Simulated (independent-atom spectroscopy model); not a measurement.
Line intensities are computed for a thin foil, without absorption or detector efficiency. Only a fixed set of main lines is modelled (Kα, Kβ; from Sc Lℓ, Lη, Lα, Lβ1-4,6,15, Lγ1-3; from Gd Mα and Mβ, which are rough), and Siegbahn partners within 80 eV are merged at their weighted mean. Lines under 0.5 % are left out. Conditions: 300 keV beam, spectrum up to 20 keV.

Task: Which composition gives this spectrum?

| energy (keV) | relative intensity |
| --- | --- |
| 0.183 | 55.7 |
| 0.615 | 7.4 |
| 0.628 | 2.0 |
| 0.705 | 69.9 |
| 0.718 | 20.0 |
| 0.792 | 4.0 |
| 6.400 | 100.0 |
| 7.058 | 13.4 |

In this model the signal per atom, relative to the largest, is 0.278 for the peak at 0.183, 1.00 for the peak at 6.400.

A. Fe₃B
B. FeB
C. FeB₂
D. FeB₄

Result: C. Assignments: 0.183 B Kα1,2, 0.615 Fe Lℓ, 0.628 Fe Lη, 0.705 Fe Lα1,2, 0.718 Fe Lβ1, 0.792 Fe Lβ3,4, 6.400 Fe Kα1,2, 7.058 Fe Kβ1,3. Intensity over signal per atom gives B 55.7/0.278 ≈ 200, Fe 100.0/1.00 ≈ 100, in the ratio 2 : 1.
